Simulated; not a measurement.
Mo$_{2}$CO$_{2}$:
```xyz
5
Lattice="2.9106 0.0000 0.0000 -1.4553 2.5206 0.0000 0.0000 0.0000 37.0000" Properties=species:S:1:pos:R:3 pbc="T T F"
O      0.0000     1.6804    15.9439
Mo     1.4553     0.8402    17.1248
C      0.0000     0.0000    18.5180
Mo     0.0000     1.6804    19.8451
O      0.0000     0.0000    21.0561
```
The layer is periodic in x and y and isolated along z.

Relaxed with PBE. Special points in fractions of this cell's reciprocal vectors: Γ (0.000, 0.000, 0.000); M (0.500, 0.000, 0.000); K (0.333, 0.333, 0.000).

### Question
List the band energies nearest the Fermi level at these points for DFT-PBE with spin–orbit coupling with PAW potentials.

### Answer
In eV from the Fermi level; about four levels below and three above (degenerate sets whole), none deeper than 8.9 eV; points with the same levels are listed once.

| k | below | above |
|---|---|---|
| Γ | -0.50 -0.50 -0.29 -0.29 | 1.22 1.22 1.24 1.24 |
| M | -1.73 -1.73 -0.15 -0.15 | 1.95 1.95 2.26 2.26 |
| K | -3.37 -3.36 -0.68 -0.54 | 0.59 0.68 1.12 |

Space group P3m1 (M2XT2 MXene (mixed sites)-type). The layer was typed in or built on a layer type; whether it exists free-standing was not checked. Symmetry was held in the PBE relaxation; whether a distortion lowers the energy is not shown. No spin polarisation was allowed. No Hubbard U is applied.

Potentials: the later of the program's two PAW sets.
